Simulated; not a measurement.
ZnF$_{2}$ (rutile), relaxed and computed with several functionals (plane waves, PAW). Much of their spread follows the volume that each gives.

```json
[
 {"functional": "HSE06", "V (Å³/atom)": "11.77", "B₀ by P(V) fit (GPa)": "102"},
 {"functional": "LDA", "V (Å³/atom)": "11.03", "B₀ by P(V) fit (GPa)": "?"},
 {"functional": "PBE", "V (Å³/atom)": "12.20", "B₀ by P(V) fit (GPa)": "89.1"},
 {"functional": "PBEsol", "V (Å³/atom)": "11.60", "B₀ by P(V) fit (GPa)": "105"},
 {"functional": "r²SCAN", "V (Å³/atom)": "11.53", "B₀ by P(V) fit (GPa)": "114"}
]
```

Problem. Fit a straight line to ln B₀ against ln V and predict the withheld value.

Solution. Least squares on the 4 shown rows: ln B₀ = -3.93 × ln V + (14.317), with a scatter of 2.1 %. For LDA this gives 132. The run itself gave 125, a miss of 5.6 % of that, well beyond the scatter: the line misses something about this case.

All cells were relaxed under the symmetry of their starts (and spin orders); stability against distortions was not tested throughout.

Potentials: the later of the program's two PAW sets.

The program is a plane-wave DFT code.
